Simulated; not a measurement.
Q: Each is relaxed and computed with plane-wave PAW PBEsol. Which is the only one with a gap?
A. HfC, rock salt
B. HfO2, fluorite
C. Hf3Ge, P4_2/n (Hf on 8g, Hf on 8g, Hf on 8g, Ge on 8g)
D. HfSi2, Cmcm (Si on 4c, Si on 4c, Hf on 4c)

A: B, HfO2, fluorite. HfO2: gap 3.69 eV (direct); HfC: metal; Hf3Ge: metal; HfSi2: metal. Not the usual ambient phase: HfO2, fluorite. Standing as an ambient phase not checked: Hf3Ge, P4_2/n (Hf on 8g, Hf on 8g, Hf on 8g, Ge on 8g). All cells were relaxed under the symmetry of their starts (and spin orders); stability against distortions was not tested throughout. Rows with no word on spin ran without spin polarisation. Spin–orbit coupling is left out wherever it is not named.

Potentials: the later of the program's two PAW sets.
